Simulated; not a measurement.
NbN (rock salt)

```yaml
crystal:
  lattice:
    - [0.00000, 2.21059, 2.21059]
    - [2.21059, 0.00000, 2.21059]
    - [2.21059, 2.21059, 0.00000]
  atoms:
    - { symbol: N, position: [0.00000, 0.00000, 0.00000] }
    - { symbol: Nb, position: [0.50000, 0.50000, 0.50000] }
```

Two-dimensional scan of atom 2 (Nb, nearest neighbour N at 2.211 Å; its periodic images, 3.1 Å or more away, move with it): u runs along (1.000, 0.000, 0.000), v along (0.000, 0.000, 1.000) (Cartesian). Cell and other atoms are fixed.

Computed with PBE (plane waves to 420 eV, PAW, scalar-relativistic). k mesh 15×15×15 (Γ-centred), Fermi-Dirac smearing 0.05 eV. E stands for the smeared free energy. With partly filled bands, energies and forces of such displacements shift with the k mesh and the smearing. NbN is run without spin polarisation. NbN was relaxed with its symmetry unable to fall. The PAW data are the program's earlier set. This is a high-temperature form of NbN. ΔE is measured from the undisplaced structure. Axes are in Å.

Q: Give the computed ΔE (meV/cell) at all points of the grid u = -0.330, -0.220, -0.110, 0.000, 0.110, 0.220, 0.330 by v = -0.330, -0.220, -0.110, 0.000, 0.110, 0.220, 0.330.

A: ΔE (meV/cell), with u across and v down:

```csv
v \ u,-0.330,-0.220,-0.110,0.000,0.110,0.220,0.330
-0.330,954,683,537,489,537,683,954
-0.220,683,390,236,188,236,390,683
-0.110,537,236,85,42,85,236,537
0.000,489,188,42,0,42,188,489
0.110,537,236,85,42,85,236,537
0.220,683,390,236,188,236,390,683
0.330,954,683,537,489,537,683,954
```

(A displaced cell: forces are minus the slopes of the energy, force constants its curvatures, and phonons follow from these.)
